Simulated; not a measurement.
ScF$_{3}$ (ReO3 type, Pm-3m) at seven volumes, LDA in a plane-wave PAW code, scaled uniformly. One row is withheld.

```
V (Å³/atom)  P (GPa)
-----------  -------
14.267             ?
14.737          7.55
15.207          3.47
15.678         -0.01
16.148         -2.96
16.618         -5.47
17.089         -7.61
```

Question: Fit the shown pressures and predict the withheld one.

Answer: P = (3/2)B₀(x^(7/2) − x^(5/2))[1 + (3/4)(B′ − 4)(x − 1)] with x = (V₀/V)^(2/3). Least squares on the six rows gives V₀ = 15.677 Å³/atom, B₀ = 107 GPa, B′ = 4.40. At V = 14.267, x = 1.0648 and P = 12.41 GPa. The run itself gave 12.37 GPa.

The workflow started from a Materials Project entry (that database holds measured and hypothetical structures alike); the Crystallography Open Database files this formula in space group No. 221, but the cells were not matched. Its standing as an ambient phase is unchecked. The LDA relaxation kept the symmetry of its start; phonons on a q-mesh show weakly imaginary modes. No spin polarisation was allowed.

Potentials: the later of the program's two PAW sets.
